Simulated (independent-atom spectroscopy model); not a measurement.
## NdCoO₃: X-ray fluorescence

Material: NdCoO₃, density 7.785 g/cm³ (from a cell in the Crystallography Open Database). Simulated primary fluorescence of a thick homogeneous sample (Sherman equation, xraylib cascade cross sections); no secondary enhancement or detector response. Only a fixed set of main lines is modelled (Kα, Kβ; from Sc Lℓ, Lη, Lα, Lβ1-4,6,15, Lγ1-3; from Gd Mα and Mβ, which are rough), and Siegbahn partners within 80 eV are merged at their weighted mean. Lines under 1 keV or 0.3 % are left out.

Input settings:

```yaml
task: "xrf"
elements: ["Nd", "Co", "O"]
counts: [1, 1, 3]
density: 7.785   # g/cm^3
photon_energy: 59.54   # keV
incidence_angle: 90   # deg
take_off_angle: 30   # deg
```

Conditions: 59.54 keV photons, incidence 90°, take-off 30° from the surface.

```
energy (keV)  assignment  relative intensity  depth (μm)
       5.228    Nd Lα1,2                0.60         3.2
       5.722      Nd Lβ1                0.40         4.0
      36.847      Nd Kα2                53.7          75
      37.361      Nd Kα1               100.0          77
      42.166      Nd Kβ3                12.4          92
      42.272      Nd Kβ1                24.1          93
      43.338      Nd Kβ2                 8.4          96
```

The depth is the 1/e sampling depth of each line in this geometry.

No peak is listed for Co, O: its lines are not excited, lie outside the range or fall under the cut.
